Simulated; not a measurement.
The cell whose phonons are given is a generated cell of Nb: the first start was made by placing the elements on the sites of a structure type, and the end was not matched to a known phase here, so it may be hypothetical. Known forms of Nb include space group No. 229.

Phonons of a relaxed structure of Nb by density-functional perturbation theory (low response-accuracy setting, no LO–TO term) at Γ and zone-boundary points with q components 0 or ½ of the primitive reciprocal vectors. Method: PBE (plane waves to 420 eV, PAW, scalar-relativistic). Γ-centred k-mesh 18×18×18, Fermi–Dirac smearing 0.05 eV. The values are rounded to 5 cm⁻¹; in metals and narrow-gap cells they move by 10 % and more with mesh and smearing.

```xyz
1
Lattice="1.5824 0.9136 2.1423 -1.5824 0.9136 2.1423 0.0000 -1.8272 2.1423" Properties=species:S:1:pos:R:3 pbc="T T T"
Nb     0.0000     0.0000     3.2134
```

Space group R-3m (No. 166), AFLOW prototype A_hR1_166_a (A10, as in Hg).

```tsv
q	wavenumbers (cm⁻¹; i marks imaginary)
Γ	0 (×3)
L (½, 0, 0)	20, 70, 220
F (½, ½, 0)	140, 175, 200
T (½, ½, ½)	145 (×2), 180
```

Problem. What do these wavenumbers say about the structure?

Solution. No instability shows at these points (nothing beyond 15i cm⁻¹, the threshold used here), but the lowest mode at L, 20 cm⁻¹, is so soft that a denser mesh or other smearing could turn it imaginary. Other wavevectors were not sampled, so this does not prove stability.

The run was made without spin polarisation.
